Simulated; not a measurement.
InSb:
```
InSb
1.0
    4.67953     0.00000     0.00000
   -2.33977     4.05259     0.00000
    0.00000     0.00000     7.70027
In Sb
2 2
Cartesian
  0.00000   2.70173   7.60700
  2.33977   1.35086   3.75687
  0.00000   2.70173   2.78836
  2.33977   1.35086   6.63850
```

This is the PBE-relaxed structure.

All from DFT-PBE with PAW potentials, unless another level is named. Give the electronic character.

no gap, with almost no states at the Fermi level (zero-gap or semimetallic).

Next, the formation energy from the elements (no fitted shifts)?

-0.11 eV/atom.

Space group P6_3mc (wurtzite). The workflow started from a Materials Project entry (that database holds measured and hypothetical structures alike); the Crystallography Open Database copy checked does not list it. It is not the phase usual at ambient conditions (space group No. 216). The cell was relaxed with PBE under the symmetry of its start; whether a distortion lowers the energy is not shown. The references are the lowest solids computed at this level, not always the standard phases. Spin–orbit coupling is left out wherever it is not named.

Potentials: the later of the program's two PAW sets.
